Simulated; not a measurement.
Si:
```cif
data_Si16
_chemical_formula_sum 'Si16'
_space_group_name_H-M_alt 'Ia-3'
_space_group_IT_number 206
_space_group_name_Hall '-I 2b 2c 3'
_cell_length_a 6.60307
_cell_length_b 6.60307
_cell_length_c 6.60307
_cell_angle_alpha 90.000
_cell_angle_beta 90.000
_cell_angle_gamma 90.000
loop_
_atom_site_label
_atom_site_type_symbol
_atom_site_symmetry_multiplicity
_atom_site_Wyckoff_symbol
_atom_site_fract_x
_atom_site_fract_y
_atom_site_fract_z
_atom_site_occupancy
Si1 Si 16 c 0.10215 0.10215 0.10215 1
```
(The calculation used a cell of 8 atoms; values per cell refer to that cell.)

Relaxed with PBEsol.

**Question.** Which orbitals make up the states near the Fermi level in PBEsol in a plane-wave PAW code?

**Answer.** Within 0.5 eV of the Fermi level: Si 3p 74 %, Si 3s 18 %, outside the projected shells 7 %. Projections are on Löwdin-orthogonalised atomic valence shells; empty p or d shells of many metals are not among them.

**Question.** Tabulate the density of states.

**Answer.** States/eV per cell of 8 atoms, in 0.25 eV bins, energy from the Fermi level.

| E (eV) | total | Si 3p | Si 3s |
|---|---|---|---|
| -7.85 | 1.58 | 0.67 | 0.91 |
| -7.60 | 2.32 | 1.05 | 1.26 |
| -7.35 | 2.40 | 1.16 | 1.23 |
| -7.10 | 2.57 | 1.32 | 1.24 |
| -6.85 | 2.63 | 1.43 | 1.18 |
| -6.60 | 1.68 | 0.91 | 0.76 |
| -6.35 | 2.97 | 1.83 | 1.12 |
| -6.10 | 2.11 | 1.27 | 0.83 |
| -5.85 | 1.76 | 1.07 | 0.68 |
| -5.60 | 1.67 | 1.06 | 0.59 |
| -5.35 | 2.61 | 1.89 | 0.70 |
| -5.10 | 3.04 | 2.41 | 0.61 |
| -4.85 | 3.50 | 2.72 | 0.75 |
| -4.60 | 2.50 | 2.02 | 0.46 |
| -4.35 | 2.60 | 2.20 | 0.37 |
| -4.10 | 2.98 | 2.55 | 0.41 |
| -3.85 | 3.83 | 3.26 | 0.53 |
| -3.60 | 3.86 | 3.34 | 0.48 |
| -3.35 | 4.02 | 3.50 | 0.46 |
| -3.10 | 3.98 | 3.53 | 0.40 |
| -2.85 | 4.33 | 3.87 | 0.40 |
| -2.60 | 5.04 | 4.57 | 0.39 |
| -2.35 | 6.19 | 5.77 | 0.33 |
| -2.10 | 6.70 | 6.34 | 0.26 |
| -1.85 | 3.58 | 3.37 | 0.14 |
| -1.60 | 3.73 | 3.49 | 0.16 |
| -1.35 | 2.90 | 2.71 | 0.13 |
| -1.10 | 3.04 | 2.87 | 0.10 |
| -0.85 | 1.76 | 1.66 | 0.06 |
| -0.60 | 1.14 | 1.05 | 0.06 |
| -0.35 | 0.65 | 0.62 | 0.01 |
| -0.10 | 0.48 | 0.44 | 0.02 |
| 0.15 | 1.98 | 1.43 | 0.40 |
| 0.40 | 2.40 | 1.56 | 0.61 |
| 0.65 | 2.14 | 1.31 | 0.59 |
| 0.90 | 3.05 | 1.79 | 0.90 |
| 1.15 | 3.04 | 1.79 | 0.86 |
| 1.40 | 4.52 | 2.70 | 1.17 |
| 1.65 | 3.89 | 2.40 | 0.90 |
| 1.90 | 4.20 | 2.60 | 0.84 |
| 2.15 | 4.01 | 2.48 | 0.72 |
| 2.40 | 5.10 | 3.16 | 0.82 |
| 2.65 | 5.18 | 3.16 | 0.80 |
| 2.90 | 5.25 | 3.23 | 0.76 |
| 3.15 | 5.17 | 3.23 | 0.66 |
| 3.40 | 5.24 | 3.30 | 0.63 |
| 3.65 | 4.24 | 2.62 | 0.49 |
| 3.90 | 3.81 | 2.34 | 0.45 |
| 4.15 | 4.57 | 2.73 | 0.55 |
| 4.40 | 4.61 | 2.71 | 0.56 |
| 4.65 | 5.02 | 2.97 | 0.58 |

The workflow started from an entry of the Crystallography Open Database (COD), which files this formula under 3 space groups. It is not the phase usual at ambient conditions (space group No. 227). Symmetry was held in the PBEsol relaxation; whether a distortion lowers the energy is not shown.

Potentials: the earlier of the program's two PAW sets. The files were generated under PBE; for other functionals the program regenerates the frozen cores, and for LDA and PBEsol the local potential too.
